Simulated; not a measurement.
Consider the following.

NbB₂:
```cif
data_B4Nb2
_chemical_formula_sum 'Nb2 B4'
_space_group_name_H-M_alt 'I4/mmm'
_space_group_IT_number 139
_space_group_name_Hall '-I 4 2'
_cell_length_a 3.23181
_cell_length_b 3.23181
_cell_length_c 6.10992
_cell_angle_alpha 90.000
_cell_angle_beta 90.000
_cell_angle_gamma 90.000
loop_
_atom_site_label
_atom_site_type_symbol
_atom_site_symmetry_multiplicity
_atom_site_Wyckoff_symbol
_atom_site_fract_x
_atom_site_fract_y
_atom_site_fract_z
_atom_site_occupancy
Nb1 Nb 2 a 0.00000 0.00000 0.00000 1
B1 B 4 e 0.00000 0.00000 0.36950 1
```
(The calculation used a cell of 3 atoms; values per cell refer to that cell.)

This is the PBEsol-relaxed structure.

Task: All from PBEsol in a plane-wave PAW code, unless another level is named. Predict the highest zone-centre frequency.

Result: 1080 cm⁻¹.

Task: Next, the bulk modulus (Birch–Murnaghan fit)?

Result: 214 GPa.

A made-up cell: these elements were put on the sites of a structure type; neither database checked (COD, Materials Project) lists it. COD files the formula under space group No. 191, so this cell is another polymorph or a model. Its standing as an ambient phase is unchecked. The PBEsol relaxation kept the symmetry of its start; of distortions, only those at the zone centre were tested. No spin polarisation was allowed. As this level gives no gap, phonon frequencies hold no LO–TO term and depend on the k-mesh and smearing (Fermi–Dirac, 0.1 eV here).

Potentials: the earlier of the program's two PAW sets. The files were generated under PBE; for other functionals the program regenerates the frozen cores, and for LDA and PBEsol the local potential too.
